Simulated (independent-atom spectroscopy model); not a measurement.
# RbB₆H₆: electron-excited X-ray lines

Material: RbB₆H₆, density 1.613 g/cm³ (from a DFT-relaxed cell). Calculated thin-foil intensities (RBEB ionisation, xraylib yields and rates) for an ideal detector. Only a fixed set of main lines is modelled (Kα, Kβ; from Sc Lℓ, Lη, Lα, Lβ1-4,6,15, Lγ1-3; from Gd Mα and Mβ, which are rough), and Siegbahn partners within 80 eV are merged at their weighted mean. Lines under 0.5 % are left out.

Conditions: 200 keV beam, spectrum up to 10 keV.

| energy (keV) | assignment | relative intensity |
| --- | --- | --- |
| 0.183 | B Kα1,2 | 100.0 |
| 1.482 | Rb Lℓ | 2.4 |
| 1.542 | Rb Lη | 0.89 |
| 1.694 | Rb Lα1,2 | 58.2 |
| 1.752 | Rb Lβ1 | 25.0 |
| 1.823 | Rb Lβ3,4 | 3.4 |

Q: How do the shares of the listed intensity compare with the atomic fractions?

A: B: 52.7 % of the intensity, 46.2 % of the atoms; Rb: 47.3 % of the intensity, 7.7 % of the atoms. Ionisation cross sections and fluorescence yields differ from line to line. No peak is listed for H (not excited, outside the range or under the cut).
